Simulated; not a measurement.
Task: Each is relaxed and computed with PBE in a plane-wave PAW code. Which is the only metal?
A. BP, zinc blende
B. Re2B, P4/nmm (Re on 2a, Re on 2c, B on 2c)
C. AlBN2, chalcopyrite
D. CaO, P4/nmm (Ca on 2c, O on 2a)

Result: B, Re2B, P4/nmm (Re on 2a, Re on 2c, B on 2c). Re2B: metal; BP: gap 1.25 eV (indirect); CaO: gap 2.57 eV (indirect); AlBN2: gap 2.89 eV (direct). Constructed cells (a structure type filled with these elements, in neither database checked): Re2B, P4/nmm (Re on 2a, Re on 2c, B on 2c). Typed or built starts, not in the databases checked: CaO, P4/nmm (Ca on 2c, O on 2a); AlBN2, chalcopyrite. Not the usual ambient phase: CaO, P4/nmm (Ca on 2c, O on 2a). All cells were relaxed under the symmetry of their starts (and spin orders); stability against distortions was not tested throughout. Rows with no word on spin ran without spin polarisation. Scalar-relativistic: spin–orbit coupling is off unless named, which matters more the heavier the elements.

Potentials: the earlier of the program's two PAW sets.
